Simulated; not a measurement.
K$_{3}$Na under strains and displacements

Theory: DFT PBE, scalar-relativistic, plane waves, PAW.

Settings: cutoff 420 eV, Γ-centred mesh 8×8×8 on the computed 4-atom cell, Gaussian smearing of 0.10 eV; no spin polarisation.

Reference cell:

```
K Na
1.0
     0.00000    5.07269    5.07269
     5.07269    0.00000    5.07269
     5.07269    5.07269    0.00000
K Na
3 1
Direct
  0.25000 0.25000 0.25000
  0.75000 0.75000 0.75000
  0.50000 0.50000 0.50000
  0.00000 0.00000 0.00000
```

Each variant moves atoms of this cell by the vectors given, if any (Å), and then applies a symmetric strain (tensor components, Cartesian axes). The reference cell isn't relaxed at this level. Energies are per atom at zero smearing, counted from the lowest variant. Pressure is positive in compression.

1. strain (xx yy zz yz xz xy, %) -1.63 -1.63 -1.63 0.00 0.00 0.00
2. strain (xx yy zz yz xz xy, %) 3.46 3.46 3.46 0.00 0.00 0.00
3. strain (xx yy zz yz xz xy, %) -0.21 -0.21 -0.21 0.00 0.00 0.00

```json
{"result": "A", "ΔE (meV/atom)": "14.4", "P (GPa)": "-0.45"}
{"result": "B", "ΔE (meV/atom)": "0.6", "P (GPa)": "-0.12"}
{"result": "C", "ΔE (meV/atom)": "0.0", "P (GPa)": "0.06"}
```

(1) Which variant gave which result?

Answers

(1) A is 2, B is 3, C is 1. The pressure falls as the cell grows: from the smallest volume to the largest the variants are 1, 3, 2.

Time and hardware: 3 timed runs behind this (PBE single point; inputs of 4 atoms) took 5.4 to 6.7 s of wall time each, on one thread (processor not recorded). The program was a development build.
